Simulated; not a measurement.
CeRh3 (Cu3Au type, Pm-3m) at seven volumes, plane-wave PAW PBE, scaled uniformly. One row is withheld.

| V (Å³/atom) | P (GPa) |
|---|---|
| 15.218 | 20.29 |
| 15.720 | 12.29 |
| 16.222 | 5.60 |
| 16.723 | 0.00 |
| 17.225 | -4.69 |
| 17.727 | -8.61 |
| 18.228 | ? |

**Question.** Fit the shown pressures and predict the withheld one.

**Answer.** P = (3/2)B₀(x^(7/2) − x^(5/2))[1 + (3/4)(B′ − 4)(x − 1)] with x = (V₀/V)^(2/3). Least squares on the six rows gives V₀ = 16.724 Å³/atom, B₀ = 171 GPa, B′ = 4.91. At V = 18.228, x = 0.9442 and P = -11.93 GPa. The run itself gave -11.88 GPa.

The workflow started from an entry of the Crystallography Open Database (COD). Its standing as an ambient phase is unchecked. Symmetry was held in the PBE relaxation; its stability against distortions is not shown here. The workflow began spin-polarised and lost its moments. The 4f shell is in the valence. No Hubbard U is applied. Spin–orbit coupling is left out wherever it is not named.

Potentials: the later of the program's two PAW sets.
